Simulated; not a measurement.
**A plane-wave run on O**

The input, for the program (plane waves, PAW):

```yaml
crystal:
  lattice:
    - [-1.1340337, 1.15727691, 3.59504478]
    - [2.44527814, 0.01906384, 2.44941249]
    - [0.03256952, 2.38764237, -0.01350668]
  atoms:
    - { symbol: O, position: [0.040495, 0.040002, 0.97519] }
    - { symbol: O, position: [0.012073, 0.546946, 0.523669] }
    - { symbol: O, position: [0.519818, 0.239365, 0.761352] }
    - { symbol: O, position: [0.529487, 0.680967, 0.235178] }
kpoints:
  mp_grid: { grid: [5, 6, 8], shift: [0.0, 0.5, 0.5] }
magnetization:
  spin_polarized: false
scf:
  occupations: { method: fermi_dirac }
  lower_state_search: "off"
  max_iter: 200
hamiltonian:
  pseudopotentials: { kind: paw }
  xc: r2scan
basis:
  ecutwfc: 500
  fft_grid_basis: typed
output:
  forces: true
  stress: true
  eigenvalues: true
  bader: true
  populations: true
  elf: true
  write_potential: true
  volumetric_format: npy
  dos:
    e_range: [-12, 8]
    de: 0.05
    projected: { site_lists: { O: [O] } }
checkpoint:
  read: saved_state
```

The run starts from an earlier solution of this cell. 

Parts of the output:

```
Free energy (F): -2252.3490 eV
Harris-Foulkes:  -2252.3490 eV  (|F-HF|=1.06e-8)
Internal energy: -2252.2424 eV  (E = F + TS)
E sigma→0 (E₀):  -2252.2957 eV
Entropy (-TS):   -0.1066 eV (-26.650 meV/atom)
Fermi energy:    6.9584 eV
--- Per-component energies (eV) ---
  E_band       = -41.2671
  E_kinetic    = 677.0548
  E_local      = -893.9621  (includes V_loc(G=0)·N_el)
  E_nonlocal   = 192.4330
  E_hartree    = 250.3235
  E_xc         = -284.5363
  E_vxc        = -411.2279  (∫ρ·V_xc dr)
  E_paw        = -628.7173  (= ΣΔE_a)
  E_vpaw       = -133.1094  (= ΣTr[D̂ρ^β])
  E_aug_tail   = 0.0035  (compensation charges beyond the density's cutoff)
  E_vtau       = 26.8939  (kinetic-family band-sum trace: ∫τ·v_τ [+ j·A + Jᵃ·Aᵃ] dr)
  E_ewald      = -1564.7136
  E_core_change = -0.1278  (= ΣΔE_core)
  E_smearing   = -0.1066  (= −TS)
--- Forces (eV/Å), atoms counted from 1 ---
  atom   1  O     -0.7153    -0.5521    -0.2061
  atom   2  O     -0.4152     0.5820    -0.8672
  atom   3  O      1.0633     0.3115     1.0065
  atom   4  O      0.0672    -0.3414     0.0668
--- Stress (GPa, compression-positive) ---
       19.8683       4.8789      -0.1514
        4.8789      22.9448      -3.9483
       -0.1514      -3.9482      19.8289
  P = ⅓ Tr σ = 20.8807 GPa (208.807 kbar)
```

Total energies depend on the potentials used, so only differences within one code and one set of settings carry meaning.

Origin: a known structure type with other elements, at an estimated volume, so it need not be a known compound. Caveats: many states at the Fermi level without spin polarisation, so a magnetic state may lie lower; the k mesh is coarse if the cell is a metal; atoms or cell far from equilibrium.

Timing: the run behind this (4 atoms in its input) took 33 s of wall time on one thread (processor not recorded). The program was a development build.
